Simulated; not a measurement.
An input:

Input:
```yaml
crystal:
  lattice:
    - [5.1145043434, 0.0, 0.0]
    - [0.0, 5.1809458788, 0.0]
    - [-0.8712272246, 0.0, 5.2238798256]
  atoms:
    - { symbol: Hf, position: [0.2761786018, 0.0418016712, 0.2082215142] }
    - { symbol: Hf, position: [0.7238213982, 0.5418016712, 0.2917784858] }
    - { symbol: Hf, position: [0.7238213982, 0.9581983288, 0.7917784858] }
    - { symbol: Hf, position: [0.2761786018, 0.4581983288, 0.7082215142] }
    - { symbol: O, position: [0.0699069441, 0.333483753, 0.3442548808] }
    - { symbol: O, position: [0.9300930559, 0.833483753, 0.1557451192] }
    - { symbol: O, position: [0.9300930559, 0.666516247, 0.6557451192] }
    - { symbol: O, position: [0.0699069441, 0.166516247, 0.8442548808] }
    - { symbol: O, position: [0.4479811996, 0.7576244122, 0.4785095722] }
    - { symbol: O, position: [0.5520188004, 0.2576244122, 0.0214904278] }
    - { symbol: O, position: [0.5520188004, 0.2423755878, 0.5214904278] }
    - { symbol: O, position: [0.4479811996, 0.7423755878, 0.9785095722] }
kpoints:
  mp_grid: { grid: [6, 6, 6] }
  band_path:
    path:
      - [[0.0, 0.0, 0.0], [0.0, 0.5, 0.0], [0.0, 0.5, 0.5], [0.0, 0.0, 0.5], [0.0, 0.0, 0.0], [-0.5, 0.0, 0.5], [-0.5, 0.5, 0.5], [0.0, 0.5, 0.0], [-0.5, 0.5, 0.0], [-0.5, 0.0, 0.0], [0.0, 0.0, 0.0]]  # Γ-Z-D-B-Γ-A-E-Z-C_2-Y_2-Γ
      - [VBM, CBM]
    npoints: 11
hamiltonian:
  xc: r2scan
  pseudopotentials: { kind: paw }
scf:
  n_extra_bands: 24
  convergence: { dr2_threshold: 0.0000000001 }
  occupations: { method: fixed }
checkpoint: { write: static.run }
output:
  forces: true
  stress: true
  eigenvalues: true
  cutoff_correction: 700 eV
  dos:
    e_range: [-15.0, 12.0]
    de: 0.05
    nscf_kmesh: { grid: [8, 8, 8] }
    projected: { site_lists: { cell: [Hf, O] } }
```

Problem. How many symmetry operations and irreducible k-points will the run report?

Solution. 4 operations, 80 of 216 k-points.

Problem. With a cutoff of 500 eV, how many plane waves at Γ?

Solution. 3535.

It took around 9 core-minutes (rough) on shared server cores.

Space group P2_1/c. Symmetry was held in the r²SCAN relaxation. No spin polarisation was allowed. Scalar-relativistic: spin–orbit coupling is off unless named, which matters more the heavier the elements.

Potentials: the later of the program's two PAW sets.

The program is a plane-wave DFT code.
